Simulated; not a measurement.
In PBE (plane waves, PAW), NaGa₄ in the tetragonal phase (I4/mmm; Ga on 4d, Na on 2a, Ga on 4e) relaxes to a = 4.275 Å, c = 11.338 Å. Against the elements it lies at -0.15 eV/atom, with no fitted shifts.

Electronic character: metallic (no gap).

The bulk modulus is 39.3 GPa.

The workflow started from an entry of the Crystallography Open Database (COD). Whether it is the stable phase at ambient conditions was not checked. The PBE relaxation kept the symmetry of its start; its stability against distortions is not shown here. Axis ratios of metals converge slowly with the k-mesh, so a and c are less sure than the volume. The references are the lowest solids computed at this level, not always the standard phases. Scalar-relativistic: spin–orbit coupling is off unless named, which matters more the heavier the elements.

Potentials: the later of the program's two PAW sets.
